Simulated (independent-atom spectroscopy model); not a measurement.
## X-ray reflectivity of Zr / Co / MgO / SiC

Calculated: specular X-ray reflectivity by Parratt recursion with Névot-Croce roughness and Henke factors; no beam divergence or background; θ is the grazing angle of incidence, not 2θ. Photon energy 8047.8 eV; layers from the top.

```tsv
layer	density (g/cm³)	thickness (nm)	roughness of its top (nm)
Zr	6.5	5.03	0.72
Co	8.59	7.34	0.51
MgO	3.41	1.76	0.59
SiC	3.21	substrate	0.52
```

```tsv
θ (°)	log₁₀ R
0.1	-0.02
0.15	-0.03
0.2	-0.04
0.25	-0.06
0.3	-0.12
0.35	-0.23
0.4	-0.45
0.45	-0.92
0.5	-1.83
0.55	-3.28
0.6	-2.16
0.65	-2.10
0.7	-2.35
0.75	-2.95
0.8	-3.59
0.85	-2.97
0.9	-2.70
0.95	-2.66
1	-2.79
1.05	-3.07
1.1	-3.56
1.15	-4.38
1.2	-4.34
1.25	-3.95
1.3	-3.88
1.35	-4.03
1.4	-4.42
1.45	-5.25
1.5	-5.17
1.55	-4.60
1.6	-4.40
1.65	-4.41
1.7	-4.58
1.75	-4.93
1.8	-5.58
1.85	-6.06
1.9	-5.46
1.95	-5.21
2	-5.17
2.05	-5.28
2.1	-5.53
2.15	-5.89
2.2	-6.26
2.25	-6.36
2.3	-6.33
2.35	-6.42
2.4	-6.73
2.45	-7.48
2.5	-7.87
2.55	-6.98
```

The reflectivity stays below one half from 0.4° on. Away from its ends the grid shows 7 minima deeper than 0.02 in log₁₀ R, and log₁₀ R is -7.0 at 2.55°.
